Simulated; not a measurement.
A starting guess for BaS:

```
CELL_PARAMETERS angstrom
      0.00000     3.19375     3.19375
      3.19375     0.00000     3.19375
      3.19375     3.19375     0.00000
ATOMIC_POSITIONS crystal
  Ba 0.00000 0.00000 0.00000
  S  0.50000 0.50000 0.50000
```

What pressure does PBEsol (plane waves, PAW) find here?

-1.2 GPa.

Cell and atoms are relaxed under the start's symmetry. What changes?

The volume shrinks by 2.6 % and the energy changes by -3 meV/atom; space group Fm-3m. Structure at the end of this first relaxation, on a coarse k-mesh:
```
CELL_PARAMETERS angstrom
      0.00000     3.16631     3.16631
      3.16631     0.00000     3.16631
      3.16631     3.16631     0.00000
ATOMIC_POSITIONS crystal
  Ba 0.00000 0.00000 0.00000
  S  0.50000 0.50000 0.50000
```

The cell was relaxed with PBEsol under the symmetry of its start. Scalar-relativistic: spin–orbit coupling is off unless named, which matters more the heavier the elements.

Potentials: the later of the program's two PAW sets.
